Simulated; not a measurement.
Q: Al$_{2}$Pt (fluorite or antifluorite type, space group No. 225) is relaxed with DFT-r²SCAN with PAW potentials. What lattice parameters of the conventional cell result?

A: a = 5.904 Å.

Space group Fm-3m (fluorite or antifluorite type). The cell was relaxed with r²SCAN under the symmetry of its start; of distortions, only those at the zone centre were tested. The run is not spin-polarised. Scalar-relativistic: spin–orbit coupling is off unless named, which matters more the heavier the elements.

Potentials: the later of the program's two PAW sets.
